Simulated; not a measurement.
NbO2:
```cif
data_Nb2O4
_chemical_formula_sum 'Nb2 O4'
_space_group_name_H-M_alt 'P42/mnm'
_space_group_IT_number 136
_space_group_name_Hall '-P 4n 2n'
_cell_length_a 4.88876
_cell_length_b 4.88876
_cell_length_c 2.86765
_cell_angle_alpha 90.000
_cell_angle_beta 90.000
_cell_angle_gamma 90.000
loop_
_atom_site_label
_atom_site_type_symbol
_atom_site_symmetry_multiplicity
_atom_site_Wyckoff_symbol
_atom_site_fract_x
_atom_site_fract_y
_atom_site_fract_z
_atom_site_occupancy
Nb1 Nb 2 a 0.00000 0.00000 0.00000 1
O1 O 4 f 0.28892 0.28892 0.00000 1
```

Relaxed with LDA.

Decompose the optical modes at the zone centre into irreducible representations, and say which are infrared and Raman allowed.

Point group 4/mmm: Γ_opt = A1g + A2g + A2u + B1g + 2B1u + B2g + Eg + 3Eu. Infrared: A2u, Eu. Raman: A1g, B1g, B2g, Eg.

Assign frequencies (DFPT, LDA in a plane-wave PAW code).

B1u 104, B1g 120, A2u 228, Eu 252, Eu 333, B1u 383, A2g 386, Eg 438, A1g 553, Eu 588, B2g 672 cm⁻¹.

Subscripts of B labels follow the axes of the standard setting.

Space group P4_2/mnm (rutile). Its axis ratio c/a = 0.59 departs by over 6 % from that of the usual cell of this phase: another minimum, or an error of the functional. The cell was relaxed with LDA under the symmetry of its start; of distortions, only those at the zone centre were tested. The run is not spin-polarised. As this level gives no gap, phonon frequencies hold no LO–TO term and depend on the k-mesh and smearing (Fermi–Dirac, 0.1 eV here).

Potentials: the later of the program's two PAW sets.
